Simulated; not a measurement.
SnC (wurtzite, space group No. 186), DFT-PBEsol with PAW potentials, all energies at zero smearing, with the estimated change up to a 700 eV cutoff added, with one set of potentials and settings (totals compare only within such a set). Cell of 4 atoms (2 Sn, 2 C): -12389.991 eV.

```
element                reference phase  E (eV/atom)
-------  -----------------------------  -----------
Sn       I4_1/amd, 2 atoms in the cell   -5949.8528
C        P6_3/mmc, 4 atoms in the cell    -246.6953
```

Formation energy per atom, worked out: (-12389.991 − 2×(-5949.8528) − 2×(-246.6953))/4 = 0.776 eV/atom (75 kJ per mol of atoms), at 0 K, without zero-point energy or fitted corrections.

Space group P6_3mc (wurtzite). The start of the workflow was typed in or built on a structure type; neither database checked (COD, Materials Project) lists it. Whether it is the stable phase at ambient conditions was not checked. Symmetry was held in the PBEsol relaxation; of distortions, only those at the zone centre were tested. Its formation energy is positive at this level, so the cell may be metastable or incomplete. The references are the lowest solids computed at this level, not always the standard phases. Spin–orbit coupling is left out wherever it is not named.

Potentials: the earlier of the program's two PAW sets. The files were generated under PBE; for other functionals the program regenerates the frozen cores, and for LDA and PBEsol the local potential too.
